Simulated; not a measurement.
The relaxed structure here is a generated cell of TiRu: the first start was made by a random draw of sites in a space group, and the end was not matched to a known phase here, so it may be hypothetical. Known forms of TiRu include space group No. 221.

A relaxed structure of TiRu. Space group R-3m (No. 166). Level of theory: PBEsol (plane waves to 420 eV, PAW, scalar-relativistic).

```cif
data_Ru9Ti9
_chemical_formula_sum 'Ru9 Ti9'
_space_group_name_H-M_alt 'R-3m :H'
_space_group_IT_number 166
_space_group_name_Hall '-R 3 2"'
_cell_length_a 5.20772
_cell_length_b 5.20772
_cell_length_c 13.67872
_cell_angle_alpha 90.000
_cell_angle_beta 90.000
_cell_angle_gamma 120.000
loop_
_atom_site_label
_atom_site_type_symbol
_atom_site_symmetry_multiplicity
_atom_site_Wyckoff_symbol
_atom_site_fract_x
_atom_site_fract_y
_atom_site_fract_z
_atom_site_occupancy
Ru1 Ru 9 d 0.50000 0.50000 0.50000 1
Ti1 Ti 3 b 0.00000 0.00000 0.50000 1
Ti2 Ti 6 c 0.00000 0.00000 0.30635 1
```
(The calculation used a cell of 6 atoms; values per cell refer to that cell.)

```json
{
  "volume_per_atom": "17.85 Å³",
  "band_gap": "no gap (metallic)",
  "Density of states at the Fermi level": "about 1.3 states/eV/atom (0.05 eV Fermi–Dirac broadening, 11×11×11 k-mesh)",
  "shortest_distances": "Ru–Ti 2.43 Å; Ru–Ru 2.60 Å; Ti–Ti 2.65 Å",
  "k-mesh": "11×11×11"
}
```

Band energies at high-symmetry points (eV from the Fermi level; labels of this space group; no spin-orbit coupling), from −5 eV up to 1.4 eV:

```tsv
point	energies
Γ	-4.78 -4.78 -3.91 -3.64 -3.43 -3.43 -2.21 -2.21 -1.00 -1.00 -0.70 -0.70 -0.23 0.04 0.04 0.05 0.26 0.74 0.74
T	-4.97 -4.84 -4.84 -3.79 -3.79 -3.78 -3.12 -2.23 -2.23 -2.08 -1.11 -1.11 -0.28 -0.28 -0.07 0.00 0.10 0.24 0.24 1.16 1.16
H2	-4.63 -3.99 -3.55 -3.48 -3.31 -3.06 -3.02 -2.69 -2.67 -2.25 -2.21 -2.14 -1.85 -1.70 -1.58 -1.12 -0.41 -0.30 -0.24 0.51 0.62 1.03 1.41
H0	-4.63 -3.99 -3.55 -3.48 -3.31 -3.06 -3.02 -2.69 -2.67 -2.25 -2.21 -2.14 -1.85 -1.70 -1.58 -1.12 -0.41 -0.30 -0.24 0.51 0.62 1.03 1.41
L	-4.98 -4.15 -3.62 -3.54 -3.06 -3.06 -2.89 -2.83 -2.49 -2.39 -2.37 -2.01 -1.95 -1.52 -1.37 -0.86 0.03 0.04 0.14 0.15 0.30 0.39 0.92 1.36
S0	-4.34 -3.83 -3.81 -3.24 -3.07 -2.95 -2.80 -2.79 -2.62 -2.39 -2.37 -2.29 -2.08 -1.90 -1.38 -1.34 -0.65 -0.25 -0.05 0.19 0.74 1.04
S2	-4.34 -3.83 -3.81 -3.24 -3.07 -2.95 -2.80 -2.79 -2.62 -2.39 -2.37 -2.29 -2.08 -1.90 -1.38 -1.34 -0.65 -0.25 -0.05 0.19 0.74 1.04
F	-4.93 -3.80 -3.62 -3.51 -3.27 -3.24 -3.10 -2.46 -2.32 -2.24 -2.22 -2.16 -2.01 -1.71 -1.46 -1.42 -0.39 -0.34 0.24 0.41 1.06 1.13 1.26
```

No spin polarisation in the result.

The run could not lose the symmetry of its start, so the end can be a saddle point.
